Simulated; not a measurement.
Theory: DFT PBE, scalar-relativistic, plane waves, PAW. Settings: cutoff 420 eV, Γ-centred meshes spaced at most about 0.3 Å⁻¹, and about 0.25 Å⁻¹ or finer for metals (2π included), Gaussian smearing. No spin polarisation.

Temperature and zero-point effects are left out.

Two relaxed structures of Al2As:

A.

```xyz
3
Lattice="3.3704 0.0000 0.0000 0.0000 3.3704 0.0000 0.0000 0.0000 5.2956" Properties=species:S:1:pos:R:3 pbc="T T T"
Al    0.0000    0.0000    3.2807
Al    1.6852    1.6852    1.7219
As    0.0000    0.0000    0.5291
```

B.

```xyz
6
Lattice="0.0000 3.7928 3.7928 3.7928 0.0000 3.7928 3.7928 3.7928 0.0000" Properties=species:S:1:pos:R:3 pbc="T T T"
Al    0.9482    0.9482    0.9482
Al    0.9482    2.8446    2.8446
Al    2.8446    0.9482    2.8446
Al    2.8446    2.8446    0.9482
As    3.7928    3.7928    3.7928
As    5.6893    5.6893    5.6893
```

Question: Which is lower in energy, and by how much?

Answer: A is lower, by 183 meV/atom. A has space group P4mm (No. 99), 20.1 Å³/atom and no gap on its mesh; B has the cubic Laves (C15) type, space group Fd-3m (No. 227), 18.2 Å³/atom and no gap. Counting As atoms around Al (those within 1.25 times the shortest such distance or 1.15 times the sum of covalent radii, 1.27 where that leaves under three; the shortest distance is added where it exceeds 1.18 times the sum of covalent radii; a slash parts the counts of unlike sites), A has Al 2/4 and B has Al 6 from 3.1 Å. The lower one is the more open, so pressure narrows the difference. Even the lower one lies +0.11 eV/atom against the reference forms of the elements (uncorrected), so neither is stable at this level. In A, around Al on its first site lie 1 As at 2.54 Å, 1 As at 2.75 Å and 4 Al at 2.85 Å; Al on its second site has 4 As at 2.67 Å, 4 Al at 2.85 Å and 4 Al at 3.37 Å; around As lie 6 Al at 2.54–2.75 Å. In B, around Al lie 6 Al at 2.68 Å and 6 As at 3.14 Å; As is surrounded by 12 Al at 3.14 Å and 4 As at 3.28 Å. Both come from invented guesses.

In P4mm an odd number of electrons in the primitive cell allows no gap without spin; a larger cell or a magnetic state could open one. Cells relaxed within their symmetry can be saddle points.
